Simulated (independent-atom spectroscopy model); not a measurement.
# X-ray reflectivity of PbS / Al / Sc / BaTiO₃ / Si

Model calculation of the specular X-ray reflectivity by Parratt recursion with Névot-Croce roughness and Henke factors; no beam divergence or background; θ is the grazing angle of incidence, not 2θ. Photon energy 8047.8 eV; layers from the top.

| layer | density (g/cm³) | thickness (nm) | roughness of its top (nm) |
| --- | --- | --- | --- |
| PbS | 7.45 | 51.8 | 0.61 |
| Al | 2.66 | 39.1 | 0.16 |
| Sc | 2.87 | 18.3 | 0.69 |
| BaTiO₃ | 5.13 | 2.96 | 0.97 |
| Si | 2.33 | substrate | 0.35 |

(θ (°), log₁₀ R): (0.060, -0.02), (0.070, -0.02), (0.080, -0.02), (0.090, -0.02), (0.100, -0.03), (0.110, -0.03), (0.120, -0.03), (0.130, -0.04), (0.140, -0.04), (0.150, -0.04), (0.160, -0.05), (0.170, -0.05), (0.180, -0.05), (0.190, -0.06), (0.200, -0.06), (0.210, -0.07), (0.220, -0.07), (0.230, -0.08), (0.240, -0.08), (0.250, -0.09), (0.260, -0.10), (0.270, -0.10), (0.280, -0.11), (0.290, -0.13), (0.300, -0.14), (0.310, -0.16), (0.320, -0.18), (0.330, -0.22), (0.340, -0.27), (0.350, -0.36), (0.360, -0.48), (0.370, -0.59), (0.380, -0.73), (0.390, -0.87), (0.400, -0.93), (0.410, -0.96), (0.420, -1.04), (0.430, -1.28), (0.440, -1.32), (0.450, -1.24), (0.460, -1.30), (0.470, -1.34), (0.480, -1.48), (0.490, -1.81), (0.500, -1.64), (0.510, -1.49), (0.520, -1.61), (0.530, -1.68), (0.540, -1.71), (0.550, -2.06), (0.560, -2.18), (0.570, -1.77), (0.580, -1.75), (0.590, -1.95), (0.600, -1.96), (0.610, -2.02), (0.620, -2.51), (0.630, -2.41), (0.640, -2.00), (0.650, -2.01)

The reflectivity stays below one half from 0.35° on. Away from its ends the grid shows 4 minima deeper than 0.02 in log₁₀ R, and log₁₀ R is -2.0 at 0.65°. Above the critical angle this step would barely resolve the fastest fringes.
